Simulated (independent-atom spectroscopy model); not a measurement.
Calculated thin-foil intensities (RBEB ionisation, xraylib yields and rates) for an ideal detector. Only a fixed set of main lines is modelled (Kα, Kβ; from Sc Lℓ, Lη, Lα, Lβ1-4,6,15, Lγ1-3; from Gd Mα and Mβ, which are rough), and Siegbahn partners within 80 eV are merged at their weighted mean. Lines under 0.5 % are left out. Conditions: 120 keV beam, spectrum up to 10 keV.

Question: Which composition gives this spectrum?

```csv
energy (keV),relative intensity
1.293,4.3
1.339,1.6
1.481,100.0
1.482,1.0
1.523,0.50
1.526,43.0
1.598,5.8
1.694,25.3
1.752,10.8
1.823,1.5
2.905,0.89
3.286,23.9
3.487,9.3
3.559,2.4
3.714,2.6
3.922,1.0
```

In this model the signal per atom, relative to the largest, is 0.989 for the peak at 1.481, 1.00 for the peak at 1.694, 0.944 for the peak at 3.286.

A. RbInBr₃
B. RbInBr₄
C. Rb₂In₂Br₃
D. Rb₃InBr₆

Answer: B. Assignments: 1.293 Br Lℓ, 1.339 Br Lη, 1.481 Br Lα1,2, 1.482 Rb Lℓ, 1.523 Br Lβ6, 1.526 Br Lβ1, 1.598 Br Lβ3,4, 1.694 Rb Lα1,2, 1.752 Rb Lβ1, 1.823 Rb Lβ3,4, 2.905 In Lℓ, 3.286 In Lα1,2, 3.487 In Lβ1, 3.559 In Lβ3,4, 3.714 In Lβ2,15, 3.922 In Lγ1. Intensity over signal per atom gives Br 100.0/0.989 ≈ 100, Rb 25.3/1.00 ≈ 25, In 23.9/0.944 ≈ 25, in the ratio 4 : 1 : 1.
